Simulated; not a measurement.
InN (rock salt, Fm-3m) at seven volumes, PBE (plane waves, PAW), scaled uniformly. One row is withheld.

```csv
V (Å³/atom),P (GPa)
11.859,?
12.250,11.38
12.641,5.21
13.032,0.01
13.423,-4.34
13.814,-8.00
14.205,-11.03
```

Problem. Fit the shown pressures and predict the withheld one.

Solution. P = (3/2)B₀(x^(7/2) − x^(5/2))[1 + (3/4)(B′ − 4)(x − 1)] with x = (V₀/V)^(2/3). Least squares on the six rows gives V₀ = 13.033 Å³/atom, B₀ = 158 GPa, B′ = 4.87. At V = 11.859, x = 1.0650 and P = 18.78 GPa. The run itself gave 18.76 GPa.

This is a known high-pressure phase of the composition, computed here at zero pressure and temperature. The PBE relaxation kept the symmetry of its start; its stability against distortions is not shown here. Its formation energy is positive at this level, so the cell may be metastable or incomplete.

Potentials: the later of the program's two PAW sets.
